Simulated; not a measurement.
AlCo:
```yaml
crystal:
  lattice:
    - [0.00000, 2.36590, 2.36590]
    - [2.36590, 0.00000, 2.36590]
    - [2.36590, 2.36590, 0.00000]
  atoms:
    - { symbol: Co, position: [0.00000, 0.00000, 0.00000] }
    - { symbol: Al, position: [0.50000, 0.50000, 0.50000] }
```

Relaxed with PBEsol.

Q: Decompose the optical modes at the zone centre into irreducible representations, and say which are infrared and Raman allowed.

A: Point group m-3m: Γ_opt = T1u. Infrared: T1u. Raman: none.

Q: Assign frequencies (DFPT, plane-wave PAW PBEsol).

A: T1u 333 cm⁻¹.

Space group Fm-3m (rock salt). The start of the workflow was typed in or built on a structure type; neither database checked (COD, Materials Project) lists it. Its standing as an ambient phase is unchecked. The PBEsol relaxation kept the symmetry of its start. At this level the phase is mechanically unstable. The workflow began spin-polarised and lost its moments. Its formation energy is positive at this level, so the cell may be metastable or incomplete. As this level gives no gap, phonon frequencies hold no LO–TO term and depend on the k-mesh and smearing (Fermi–Dirac, 0.1 eV here).

Potentials: the earlier of the program's two PAW sets. The files were generated under PBE; for other functionals the program regenerates the frozen cores, and for LDA and PBEsol the local potential too.
